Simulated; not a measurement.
A run. Input:

Input:
```yaml
crystal:
  lattice:
    - [2.3046939733, -6.7128788217, 0.0]
    - [2.3046939733, 6.7128788217, 0.0]
    - [0.0, 0.0, 6.6591202144]
  atoms:
    - { symbol: La, position: [0.2751628465, 0.7248371535, 0.25] }
    - { symbol: La, position: [0.7248371535, 0.2751628465, 0.75] }
    - { symbol: La, position: [0.5514326262, 0.4485673738, 0.25] }
    - { symbol: La, position: [0.4485673738, 0.5514326262, 0.75] }
    - { symbol: Si, position: [0.0913160185, 0.9086839815, 0.9363258468] }
    - { symbol: Si, position: [0.9086839815, 0.0913160185, 0.0636741532] }
    - { symbol: Si, position: [0.9086839815, 0.0913160185, 0.4363258468] }
    - { symbol: Si, position: [0.0913160185, 0.9086839815, 0.5636741532] }
kpoints:
  mp_grid: { grid: [10, 10, 6] }
  band_path:
    path:
      - [[0.0, 0.0, 0.0], [-0.5, 0.5, 0.0], [-0.2794678823, 0.7205321177, 0.0]]  # Γ-Y-C_0
      - [[0.2794678823, 0.2794678823, 0.0], [0.0, 0.0, 0.0], [0.0, 0.0, 0.5], [0.2794678823, 0.2794678823, 0.5]]  # Σ_0-Γ-Z-A_0
      - [[-0.2794678823, 0.7205321177, 0.5], [-0.5, 0.5, 0.5], [-0.5, 0.5, 0.0]]  # E_0-T-Y
      - [[0.0, 0.0, 0.0], [0.0, 0.5, 0.0], [0.0, 0.5, 0.5], [0.0, 0.0, 0.5], [-0.5, 0.5, 0.5]]  # Γ-S-R-Z-T
    npoints: 10
hamiltonian:
  xc: r2scan
  pseudopotentials: { paw: { folder: ./paw }, kind: paw }
scf:
  n_extra_bands: 16
  convergence: { dr2_threshold: 0.0000000001 }
  occupations: { method: gaussian, width: 0.05 }
checkpoint: { write: metal.run }
output:
  forces: true
  stress: true
  eigenvalues: true
  cutoff_correction: 700 eV
  dos:
    e_range: [-15.0, 12.0]
    de: 0.05
    nscf_kmesh: { grid: [14, 14, 10] }
    projected: { site_lists: { cell: [La, Si] } }
```

Output (shortened):

```
La: projections on atomic orbitals take those of the free atom [Kr 4d10] 4f0 5s2 5p6 5d1 6s2, of charge +0.00 (hamiltonian.pseudopotentials.projection_atoms) …
Pseudopotential: La, paw, valence charge 11
Pseudopotential: Si, paw, valence charge 4
Functional definition: r2SCAN
Crystal: 8 atoms, lattice volume = 206.048 Å³
Basis set: ecut = 500 eV, 5233 PW (Γ), exchange–correlation on 216×216×200 points (64 copies of the dense FFT grid, shifted against one another)
Bands: 46, of which v1, the nominal top of the filled ones, is band 30 counted from 1 (29 counted from 0)
Symmetry: 8 space group operations
Space group: Cmcm (ITA 63), of the structure as read, at distance tolerance 5.9e-5 Å
k-points: 124 of 600
iter 1 solved again at ethr=2.27e-3 eV; its pass at ethr=3.10e-3 eV (dr2=1.36e0 eV) is discarded
SCF iter   1: F=—  HF=-27621.914237 eV  |F-HF|=—  |Δ(HF+E_count)|=         —  Δρ=2.56e-2  dr2=1.36e0  dr2_τ=2.78e-2  ethr=2.27e-3  ⟨swp⟩=1.8  Hψ=36131  notcnv=0
preconditioner: auto → Kerker (q_TF=auto, 2.221 Å⁻¹)
SCF iter   2: F=—  HF=-27622.234733 eV  |F-HF|=—  |Δ(HF+E_count)|=   3.20e-1  Δρ=1.59e-2  dr2=5.56e-1  dr2_τ=6.73e-3  ethr=2.26e-3  ⟨swp⟩=5.6  Hψ=13444  notcnv=0  defer=9
SCF iter   3: F=—  HF=-27622.214075 eV  |F-HF|=—  |Δ(HF+E_count)|=   2.07e-2  Δρ=2.63e-3  dr2=2.28e-2  dr2_τ=6.77e-4  ethr=9.27e-4  ⟨swp⟩=6.8  Hψ=14884  notcnv=0  defer=279
SCF iter   4: F=—  HF=-27622.221858 eV  |F-HF|=—  |Δ(HF+E_count)|=   7.78e-3  Δρ=9.12e-4  dr2=3.61e-3  dr2_τ=9.91e-5  ethr=3.80e-5  ⟨swp⟩=3.7  Hψ=10791  notcnv=0  defer=1170
SCF iter   5: F=—  HF=-27622.223059 eV  |F-HF|=—  |Δ(HF+E_count)|=   1.20e-3  Δρ=2.92e-4  dr2=4.42e-4  dr2_τ=2.23e-6  ethr=6.02e-6  ⟨swp⟩=2.0  Hψ=6327  notcnv=0  defer=1176
SCF iter   6: F=—  HF=-27622.223229 eV  |F-HF|=—  |Δ(HF+E_count)|=   1.70e-4  Δρ=7.97e-5  dr2=1.93e-5  dr2_τ=2.91e-7  ethr=7.37e-7  ⟨swp⟩=2.6  Hψ=7841  notcnv=0  defer=1176
SCF iter   7: F=—  HF=-27622.223241 eV  |F-HF|=—  |Δ(HF+E_count)|=   1.22e-5  Δρ=2.59e-5  dr2=3.73e-6  dr2_τ=7.24e-8  ethr=3.21e-8  ⟨swp⟩=2.3  Hψ=7985  notcnv=0  defer=1176
SCF iter   8: F=—  HF=-27622.223148 eV  |F-HF|=—  |Δ(HF+E_count)|=   9.34e-5  Δρ=9.26e-6  dr2=2.91e-7  dr2_τ=3.53e-9  ethr=6.22e-9  ⟨swp⟩=2.2  Hψ=7709  notcnv=0  defer=1176
SCF iter  12: F=-27622.223148 eV  HF=-27622.223148 eV  |F-HF|=7.28e-12  |Δ(HF+E_count)|=  9.46e-11  Δρ=4.61e-8  dr2=5.51e-12  dr2_τ=9.38e-14  ethr=1.00e-12  ⟨swp⟩=18.2  Hψ=38134  notcnv=0
SCF 1 converged in 12 iterations: F = -27622.223148 eV  dr2 = 5.51e-12
NSCF: frozen V_eff on 114 k-points
NSCF: frozen V_eff on 342 k-points
SCF converged after 12 iterations
Free energy (F): -27622.223148 eV
Harris-Foulkes:  -27622.223148 eV  (|F-HF|=7.28e-12)
Internal energy: -27622.215000 eV  (E = F + TS)
E sigma→0 (E₀):  -27622.219074 eV
Entropy (-TS):   -0.008148 eV (-1.018 meV/atom)
Estimated correction to a cutoff of 700 eV: -0.007637 eV
Fermi energy:    10.687345 eV
--- Per-component energies (eV) ---
  E_band       = -138.011372
  E_kinetic    = 906.100389
  E_local      = -1289.360390  (includes V_loc(G=0)·N_el)
  E_nonlocal   = 429.603331
  E_hartree    = 452.268592
  E_xc         = -751.582665
  E_vxc        = -833.213128  (∫ρ·V_xc dr)
  E_paw        = -23825.912120  (= ΣΔE_a)
  E_vpaw       = -294.822059  (= ΣTr[D̂ρ^β])
  E_aug_tail   = 0.000059  (compensation charges beyond the density's cutoff)
  E_vtau       = 39.143249  (kinetic-family band-sum trace: ∫τ·v_τ [+ j·A + Jᵃ·Aᵃ] dr)
  E_ewald      = -3543.299357
  E_core_change = -0.032840  (= ΣΔE_core)
  E_smearing   = -0.008148  (= −TS)
  E_closure    = 0.000000  (closes the sum)
  Σ components = -27622.223148   (vs F -27622.223148, Δ=0.00e0)
  [band-id]    e_kinetic+e_local+e_nonlocal+2·e_hartree+e_vxc+e_vpaw+e_augmentation_tail+e_vtau = -138.011365   (vs E_band -138.011372, Δ=6.66e-6)
--- Forces (eV/Å), atoms counted from 1 ---
  atom   1  La     0.00000000    -0.00631881     0.00000000
  atom   2  La     0.00000000     0.00631881     0.00000000
  atom   3  La     0.00000000    -0.00487067     0.00000000
  atom   4  La     0.00000000     0.00487067     0.00000000
  atom   5  Si     0.00000000     0.00144940    -0.00635101
  atom   6  Si     0.00000000    -0.00144940     0.00635101
  atom   7  Si     0.00000000    -0.00144940    -0.00635101
  atom   8  Si     0.00000000     0.00144940     0.00635101
  max |Σ_I F_I| component: 2.08e-17 eV/Å
--- Stress (GPa, compression-positive) ---
       -0.002593       0.000000       0.000000
        0.000000       0.043766       0.000000
        0.000000       0.000000      -0.028399
  P = ⅓ Tr σ = 0.0043 GPa (0.043 kbar)
--- Band table (eV; the first three rows and the last of 124) ---
  k-point 0: bands = ["-23.1076", "-23.0274", "-22.9592", "-22.8793", "-6.9861", "-6.9462", "-6.7790", "-6.4692", "-6.4540", "-6.3800", "-6.2524", "-6.1515", "-6.1249", "-6.0210", "-5.9254", "-5.8928", "0.4935", "2.7431", "3.6354", "5.2806", "6.4530", …
  k-point 1: bands = ["-23.1016", "-23.0321", "-22.9547", "-22.8855", "-7.0131", "-6.8617", "-6.8131", "-6.4579", "-6.4141", "-6.3730", "-6.2593", "-6.1643", "-6.1463", "-6.0292", "-5.9347", "-5.9272", "0.6060", "2.4767", "3.7578", "5.0267", "6.7564", …
  k-point 2: bands = ["-23.0856", "-23.0454", "-22.9417", "-22.9018", "-7.0117", "-6.8909", "-6.6884", "-6.4276", "-6.3667", "-6.3200", "-6.2649", "-6.2430", "-6.1981", "-6.1242", "-5.9487", "-5.9319", "0.9225", "1.9452", "3.9791", "4.6103", "7.3443", …
  k-point 123: bands = ["-23.0437", "-23.0437", "-22.9445", "-22.9445", "-6.7139", "-6.7139", "-6.4956", "-6.4956", "-6.4572", "-6.4572", "-6.2835", "-6.2835", "-6.1669", "-6.1669", "-6.1340", "-6.1340", "1.5195", "1.5195", "4.0862", "4.0862", "7.9986", …
```

Cost: very roughly 17 core-minutes on shared cores.

The first step of the workflow began from a Materials Project structure, measured or hypothetical; the Crystallography Open Database copy checked does not list it. COD files the formula under space group No. 62, so this cell is another polymorph or a model. Its standing as an ambient phase is unchecked. Symmetry was held in the r²SCAN relaxation; whether a distortion lowers the energy is not shown. Spin–orbit coupling is left out wherever it is not named.

Potentials: the earlier of the program's two PAW sets. The files were generated under PBE; for other functionals the program regenerates the frozen cores, and for LDA and PBEsol the local potential too.

The program is a plane-wave DFT code.
